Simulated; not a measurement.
I (molecular I2 type, space group No. 64) at seven volumes, the unnamed program at the PBEsol level (PAW), shape and atoms relaxed at each. One row is withheld.

```json
[
 {"V (Å³/atom)": "36.093", "P (GPa)": "?", "gap on the k-mesh (eV)": "?"},
 {"V (Å³/atom)": "37.282", "P (GPa)": "0.74", "gap on the k-mesh (eV)": "0.73"},
 {"V (Å³/atom)": "38.472", "P (GPa)": "0.31", "gap on the k-mesh (eV)": "0.76"},
 {"V (Å³/atom)": "39.662", "P (GPa)": "0.00", "gap on the k-mesh (eV)": "0.80"},
 {"V (Å³/atom)": "40.852", "P (GPa)": "-0.23", "gap on the k-mesh (eV)": "0.84"},
 {"V (Å³/atom)": "42.042", "P (GPa)": "-0.35", "gap on the k-mesh (eV)": "0.85"},
 {"V (Å³/atom)": "43.232", "P (GPa)": "-0.43", "gap on the k-mesh (eV)": "0.86"}
]
```

**Question.** Fit the shown pressures and predict the withheld one.

**Answer.** P = (3/2)B₀(x^(7/2) − x^(5/2))[1 + (3/4)(B′ − 4)(x − 1)] with x = (V₀/V)^(2/3). Least squares on the six rows gives V₀ = 39.638 Å³/atom, B₀ = 8.7 GPa, B′ = 11.57. At V = 36.093, x = 1.0645 and P = 1.34 GPa. The run itself gave 1.28 GPa.

**Question.** Do the same for the gap.

**Answer.** A parabola in y = ln(V/V₀) gives E_g = 0.80 + (1.0)y + (-4)y² eV; at y = -0.0937 that is 0.67 eV. The run gave 0.69 eV.

Space group Cmce (molecular I2 type). The cell was relaxed with PBEsol under the symmetry of its start. A crystal of weakly bound molecules computed without a dispersion correction: the cell and the soft elastic constants depend strongly on that. Spin–orbit coupling is left out wherever it is not named.

Potentials: the later of the program's two PAW sets.
